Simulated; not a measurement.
Relaxed Cu3Au (Cu3Au type):

```
Cu3Au
1.0
    7.56101     0.00000     0.00000
    3.78050     3.78050     0.00000
    0.00000     0.00000     3.78050
Cu Au
6 2
Direct
  0.75000   0.50000   0.50000
  0.25000   0.50000   0.50000
  0.00000   0.50000   0.00000
  0.50000   0.50000   0.00000
  0.25000   0.00000   0.50000
  0.75000   0.00000   0.50000
  0.00000   0.00000   0.00000
  0.50000   0.00000   0.00000
```

The atoms are displaced by Q × the pattern below (from a DFPT mode at M = (0.5, 0.5, 0.0), largest move 1; Q in Å), at fixed cell. It is one choice among 2 degenerate patterns. (q is in reciprocal vectors of the primitive cell; the cell shown is doubled to hold the pattern.)

```json
[
 {"atom": "Cu3", "x": "0.000", "y": "1.000", "z": "0.000"},
 {"atom": "Cu4", "x": "0.000", "y": "-1.000", "z": "0.000"},
 {"atom": "Au7", "x": "-0.321", "y": "0.000", "z": "0.000"},
 {"atom": "Au8", "x": "0.321", "y": "0.000", "z": "0.000"}
]
```

Atoms not listed stay in place.

Method: PBE (plane waves to 420 eV, PAW, scalar-relativistic). k mesh 12×12×12 (Γ-centred), Fermi-Dirac smearing 0.05 eV. The energy includes the smearing's −TS. With partly filled bands, energies and forces of such displacements shift with the k mesh and the smearing. Cu3Au is run without spin polarisation. Cu3Au was relaxed with its symmetry unable to fall. Spin-orbit coupling is left out, though Au is heavy. The zero of ΔE is the undisplaced structure.

Task: Give the computed ΔE (meV/cell) and −dE/dQ from forces (eV/Å) at Q (Å) = -0.100, -0.050, 0.033, 0.050, 0.067, 0.100.

Result: 
```
Q (Å)   ΔE (meV/cell)  −dE/dQ from forces (eV/Å)
------  -------------  -------------------------
-0.100            112                      2.265
-0.050             28                      1.113
0.033              12                     -0.739
0.050              28                     -1.113
0.067              49                     -1.491
0.100             112                     -2.265
```

(A displaced cell: forces are minus the slopes of the energy, force constants its curvatures, and phonons follow from these.)
